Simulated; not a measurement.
**Li₃In₂: computed property card**

Li₃In₂:
```cif
data_In6Li9
_chemical_formula_sum 'Li9 In6'
_space_group_name_H-M_alt 'R-3m :H'
_space_group_IT_number 166
_space_group_name_Hall '-R 3 2"'
_cell_length_a 4.73754
_cell_length_b 4.73754
_cell_length_c 14.62124
_cell_angle_alpha 90.000
_cell_angle_beta 90.000
_cell_angle_gamma 120.000
loop_
_atom_site_label
_atom_site_type_symbol
_atom_site_symmetry_multiplicity
_atom_site_Wyckoff_symbol
_atom_site_fract_x
_atom_site_fract_y
_atom_site_fract_z
_atom_site_occupancy
Li1 Li 3 a 0.00000 0.00000 0.00000 1
Li2 Li 6 c 0.00000 0.00000 0.40385 1
In1 In 6 c 0.00000 0.00000 0.20619 1
```
(The calculation used a cell of 5 atoms; values per cell refer to that cell.)

Space group R-3m (No. 166); conventional cell a = 4.738 Å, b = 4.738 Å, c = 14.621 Å, α = 90.00°, β = 90.00°, γ = 120.00°.

Method: plane-wave PAW r²SCAN. Structure relaxed to zero pressure with the same functional. Other levels are named where they apply.

Cell and energy:

```yaml
volume_per_atom: 18.95 Å³
density: 4.39 g/cm³
Formation energy from the elements (no fitted shifts): -0.37 eV/atom
```

Electronic structure:

```yaml
electronic_character: metallic (no gap)
Density of states at the Fermi level: 0.20 states/eV per atom (mean over ±0.08 eV)
Gap with spin–orbit coupling: none (metallic)
```

Mechanics:

```yaml
Bulk modulus (Birch–Murnaghan fit): 33.8 GPa
Pressure derivative B′: 4.1
```

Charges:

```yaml
bader_charges: Li +0.85 to +0.86, In -1.28 e
```

The workflow started from an entry of the Crystallography Open Database (COD). Whether it is the stable phase at ambient conditions was not checked. Symmetry was held in the r²SCAN relaxation; whether a distortion lowers the energy is not shown. Axis ratios of metals converge slowly with the k-mesh, so a and c are less sure than the volume. The references are the lowest solids computed at this level, not always the standard phases. Spin–orbit coupling is left out wherever it is not named.

Potentials: the later of the program's two PAW sets.
